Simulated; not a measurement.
TaS2 in space group R3m (No. 160; Ta on 3a, S on 3a, S on 3a) under volume change, the unnamed program at the PBE+D3(BJ) level (PAW), shape and atoms relaxed at each volume.

```
V (Å³/atom)  E − E(relaxed) (meV/atom)  P (GPa)
-----------  -------------------------  -------
17.043                            28.8     6.36
17.605                            11.5     3.62
18.167                             2.6     1.56
18.729                             0.0     0.00
19.291                             2.1    -1.15
19.853                             7.5    -1.89
20.415                            14.9    -2.31
```

Question: What does a third-order Birch–Murnaghan fit give for V₀, B₀ and B′?

Answer: V₀ = 18.73 Å³/atom, B₀ = 43.3 GPa, B′ = 10.1.

The workflow started from a Materials Project entry (that database holds measured and hypothetical structures alike); the Crystallography Open Database copy checked does not list it. It is not the phase usual at ambient conditions (space group No. 164). Symmetry was held in the PBE+D3(BJ) relaxation; of distortions, only those at the zone centre were tested. The run is not spin-polarised. Scalar-relativistic: spin–orbit coupling is off unless named, which matters more the heavier the elements.

Potentials: the later of the program's two PAW sets.
